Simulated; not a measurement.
CaCu₅:
```
CaCu5
1.0
    5.12367     0.00000     0.00000
   -2.56184     4.43723     0.00000
    0.00000     0.00000     4.04625
Ca Cu
1 5
Direct
  0.00000   0.00000   0.00000
  0.33333   0.66667   0.00000
  0.66667   0.33333   0.00000
  0.50000   0.00000   0.50000
  0.50000   0.50000   0.50000
  0.00000   0.50000   0.50000
```

Relaxed with PBE. Special points in fractions of this cell's reciprocal vectors: Γ (0.000, 0.000, 0.000); M (0.500, 0.000, 0.000); K (0.333, 0.333, 0.000); A (0.000, 0.000, 0.500); L (0.500, 0.000, 0.500); H (0.333, 0.333, 0.500).

### Question
List the band energies nearest the Fermi level at these points for PBE (plane waves, PAW).

### Answer
In eV from the Fermi level; about four levels below and three above (degenerate sets whole), none deeper than 8.9 eV; points with the same levels are listed once.

```
k                          below                above
-  -----------------------------  -------------------
Γ        -1.63 -1.60 -1.60 -0.43       0.48 0.48 0.67
M        -2.19 -1.60 -0.41 -0.22       1.74 2.52 2.90
K        -2.14 -2.14 -1.77 -1.60       1.95 2.35 2.35
A        -1.65 -1.65 -1.63 -0.18  0.20 0.20 1.00 1.00
L        -1.65 -1.65 -1.59 -1.09       0.98 1.14 1.23
H  -1.84 -1.84 -1.17 -1.17 -0.08       0.02 3.57 3.57
```

Space group P6/mmm. A made-up cell: these elements were put on the sites of a structure type; the Crystallography Open Database copy checked does not list it. Its standing as an ambient phase is unchecked. The cell was relaxed with PBE under the symmetry of its start; whether a distortion lowers the energy is not shown. The run is not spin-polarised.

Potentials: the later of the program's two PAW sets.
